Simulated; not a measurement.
The relaxed structure here is a generated cell of Sn: the first start was made by placing the elements on the sites of a structure type, and the end was not matched to a known phase here, so it may be hypothetical. Known forms of Sn include space group No. 141, 227.

One stationary structure of Sn. All values below come from r2SCAN (plane waves to 500 eV, PAW, scalar-relativistic).

```cif
data_Sn
_chemical_formula_sum 'Sn1'
_space_group_name_H-M_alt 'P 1'
_space_group_IT_number 1
_cell_length_a 3.05648
_cell_length_b 3.05648
_cell_length_c 3.05093
_cell_angle_alpha 90.000
_cell_angle_beta 90.000
_cell_angle_gamma 92.518
loop_
_space_group_symop_operation_xyz
  'x, y, z'
loop_
_atom_site_label
_atom_site_type_symbol
_atom_site_fract_x
_atom_site_fract_y
_atom_site_fract_z
_atom_site_occupancy
Sn1 Sn 0.00000 0.00000 0.00000 1
```

**Question.** Determine the symmetry and give the standard cell with its independent sites.

**Answer.** Space group Cmmm (No. 65); a = 4.2265 Å, b = 4.4164 Å, c = 3.0509 Å, α = β = γ = 90.00°

| atom | site | symmetry | x | y | z |
|---|---|---|---|---|---|
| Sn | 2a | mmm | 0.0000 | 0.0000 | 0.0000 |

**Question.** Give the shortest distances between elements (the closest pairs, up to four, under 3.6 Å).

**Answer.** Sn–Sn 3.05 Å.

```json
{
 "volume_per_atom": "28.47 Å³",
 "band_gap": "zero (metallic)",
 "Density of states at the Fermi level": "about 0.63 states/eV/atom (0.05 eV Fermi–Dirac broadening, 15×15×15 k-mesh)"
}
```

No spin polarisation in the result.

The run could not lose the symmetry of its start, so the end can be a saddle point.
